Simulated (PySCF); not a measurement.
BeBrF (SMILES [F][Be][Br]): values from several kinds of calculation

| quantity | value | level | conditions |
|---|---|---|---|
| dipole moment | 0.34 D | PBE0/def2-TZVPD, PySCF | [1] |
| dipole moment | 0.29 D | r2SCAN/def2-TZVPD, PySCF | [1] |
| highest occupied level | -9.10 eV | PBE0/def2-TZVPD, PySCF | [1] |
| highest occupied level | -8.13 eV | r2SCAN/def2-TZVPD, PySCF | [1] |
| mean static polarisability | 34.9 bohr³ | PBE0/def2-TZVPD, PySCF | [1] |
| mean static polarisability | 35.2 bohr³ | r2SCAN/def2-TZVPD, PySCF | [1] |
| orbital gap | 8.35 eV | PBE0/def2-TZVPD, PySCF | [1] |
| orbital gap | 7.29 eV | r2SCAN/def2-TZVPD, PySCF | [1] |

[1] gas phase, geometry PBE0-D3(BJ)/def2-TZVP.

Read each number with its level of theory.
